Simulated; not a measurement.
CmNi, relaxed from a CuAu-type start to space group Pm-3m (read at 0.02 Å)

Method: PBE, scalar-relativistic; collinear spin; PAW, 420 eV, Γ-centred 10×10×5 mesh, 0.05 eV Gaussian smearing. The datasets are the program's generated set soft_2.

```yaml
crystal:
  lattice:
    - [3.41128, 0.00000, 0.00000]
    - [0.00000, 3.41128, 3.41641]
    - [0.00000, 0.00000, 6.83281]
  atoms:
    - { symbol: Cm, position: [0.00000, 0.00000, 0.00000] }
    - { symbol: Ni, position: [0.50000, 0.50000, 0.00000] }
    - { symbol: Cm, position: [0.00000, 0.00000, 0.50000] }
    - { symbol: Ni, position: [0.50000, 0.50000, 0.50000] }
```

The cell came from substitution into a structure type; no database entry of this phase was matched, which doesn't show that none exists.

Magnetic state: antiferromagnetic, site spin moments Cm 6.65, -6.65 μB.

Problem. Which orbitals carry the states at the Fermi level, and how many states are there?

Solution. Within 0.1 eV of it: Cm 6d 40 %, Ni 3d 32 %, Cm 5f 15 % (shares among the projected shells; no valence p shell of Cm is among them; no valence p shell of Ni is among them). The density of states at the Fermi level is about 3.6 states/eV per cell, averaged over 0.3 eV.

Density of states (tetrahedra, averaged over 0.3 eV; states/eV per cell of 4 atoms; energy in eV from the Fermi level; projections on Löwdin-orthogonalised atomic orbitals, summed over sites):

```
    E  total  Cm 5f up  Cm 5f down  Ni 3d up  Ni 3d down  Cm 6d up
-6.70    0.0       0.0         0.0       0.0         0.0       0.0
-6.40    0.1       0.0         0.0       0.0         0.0       0.0
-6.10    0.2       0.0         0.0       0.0         0.0       0.0
-5.80    0.3       0.0         0.0       0.0         0.0       0.0
-5.50    0.3       0.0         0.0       0.0         0.0       0.0
-5.20    0.4       0.0         0.0       0.0         0.0       0.0
-4.90    0.5       0.0         0.0       0.0         0.0       0.0
-4.60    0.6       0.0         0.0       0.0         0.0       0.0
-4.30    0.7       0.0         0.0       0.0         0.0       0.1
-4.00    1.1       0.0         0.0       0.0         0.0       0.2
-3.70    2.8       0.1         0.1       0.2         0.2       0.6
-3.40    3.8       0.4         0.4       0.3         0.3       0.7
-3.10   12.0       3.8         3.8       1.1         1.1       0.7
-2.80   31.9      13.4        13.4       1.5         1.5       0.7
-2.50    9.3       2.9         2.9       1.0         1.0       0.6
-2.20    9.0       0.9         0.9       2.5         2.5       0.7
-1.90   13.8       0.7         0.7       5.0         5.0       1.0
-1.60   20.2       0.7         0.7       8.6         8.6       0.5
-1.30   13.5       0.6         0.6       5.5         5.5       0.3
-1.00    5.2       0.2         0.2       1.9         1.9       0.3
-0.70    2.3       0.1         0.1       0.8         0.8       0.2
-0.40    2.7       0.1         0.1       0.6         0.6       0.4
-0.10    3.3       0.2         0.2       0.5         0.5       0.6
 0.20    3.9       0.4         0.4       0.5         0.5       0.7
 0.50    3.9       0.7         0.7       0.3         0.3       0.6
 0.80   10.1       3.5         3.5       0.3         0.3       1.1
 1.10   21.4       8.8         8.8       0.6         0.6       1.0
 1.40   17.2       6.5         6.5       0.5         0.5       1.4
 1.70    5.5       1.1         1.1       0.2         0.2       1.3
 2.00    2.6       0.3         0.3       0.1         0.1       0.8
 2.30    1.8       0.2         0.2       0.0         0.0       0.6
 2.60    2.6       0.2         0.2       0.1         0.1       0.8
 2.90    4.3       0.2         0.2       0.1         0.1       1.4
 3.20    2.8       0.1         0.1       0.1         0.1       1.0
 3.50    2.6       0.1         0.1       0.1         0.1       0.9
 3.80    2.8       0.1         0.1       0.1         0.1       1.0
 4.10    2.4       0.0         0.0       0.1         0.1       0.8
```

Without a U the 5f levels of Cm lie too near the Fermi level, so their share of the states there, and what hangs on it, is overstated. No spin–orbit coupling, a notable omission for heavy elements. The run wasn't fully tested for a lower electronic state. Site moments are of spin, integrated over atomic spheres.

The run behind this (4 atoms in its input, 2 SCF iterations) took 5.4 min on 2 threads (processor not recorded). The program was a development build.
